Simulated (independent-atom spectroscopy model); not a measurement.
Model calculation of the angle-resolved photoelectron peak ratio of a uniform film on a substrate, with effective attenuation lengths from TPP-2M inelastic mean free paths (nominal band gaps) corrected for elastic scattering by the single-scattering albedo, Dirac-Hartree-Slater cross sections, magic-angle geometry in the dipole approximation. Angles are from the surface normal. Film Bi₂Se₃ (6.59 g/cm³) on InP (4.81 g/cm³), photon energy 1486.7 eV, peaks Bi 4f7/2 (film) and In 3d5/2 (substrate).

Attenuation lengths: 2.27 nm for the film peak in the film, 1.86 nm for the substrate peak in the film and 1.98 nm in the substrate.

Q: The model is R = R∞·[1 − exp(−d/(L_f cos θ))]/exp(−d/(L_s cos θ)), with L_f and L_s the lengths of the film and substrate peaks in the film, and R∞ = 0.7345 the ratio of the two bulk signals. How thick is the film?

```
emission angle (°)  film/substrate ratio
                 0                  55.2
                10                  59.2
                20                  73.5
                30                   110
                40                   212
```

A: d = 8.1 nm. At normal emission 1 − exp(−d/L_f) = 0.972 and exp(−d/L_s) = 0.0129, which gives R ≈ 55.2.
